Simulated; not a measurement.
# GaSn and its competing phases

The calculation used DFT PBE, scalar-relativistic, plane waves, PAW. All cells share a 420 eV cutoff and Γ-centred k meshes spaced at most about 0.3 Å⁻¹ (about 0.25 or finer for metals, 2π included). No spin polarisation.

Formation energies are uncorrected and refer to the elements' standard structures at the same level. The references include grey tin.

Temperature and zero-point effects are left out.

The competitors are the elements and 1 reference phase of this chemical system (from databases or known types: GaSn3), relaxed at the same level; other known phases may be missing.

The candidate was reached from: YS type (Fm-3m).

```cif
data_structure
_symmetry_space_group_name_H-M 'Fm-3m'
_symmetry_Int_Tables_number 225
_cell_length_a 5.8036
_cell_length_b 5.8036
_cell_length_c 5.8036
_cell_angle_alpha 90.000
_cell_angle_beta 90.000
_cell_angle_gamma 90.000
_cell_volume 195.48
loop_
_atom_site_label
_atom_site_type_symbol
_atom_site_symmetry_multiplicity
_atom_site_Wyckoff_symbol
_atom_site_fract_x
_atom_site_fract_y
_atom_site_fract_z
_atom_site_occupancy
Ga1 Ga 4 a 0.00000 0.00000 0.00000 1
Sn1 Sn 4 b 0.50000 0.00000 0.00000 1
```

Question: Where does it stand against these competitors?

Answer: Not stable. Its formation energy is 0.083 eV/atom. The lowest competing mixture at this composition is this:

| phase | space group | source | share of atoms | ΔE_f (eV/atom) |
| --- | --- | --- | --- | --- |
| Ga | - | element | 0.5000 | -0.0013 |
| Sn | - | element | 0.5000 | 0.000 |

The lowest database cell of Ga (-0.0013) lies slightly below the reference, hence the non-zero entry.

The mixture lies at -0.001 eV/atom, and the candidate lies 84 meV/atom above it. The candidate matches no cell in the subsets of the Crystallography Open Database and the Materials Project at hand. It is metastable at best. Checks: no imaginary mode at Γ (other wave vectors untested). It has the rock salt type.
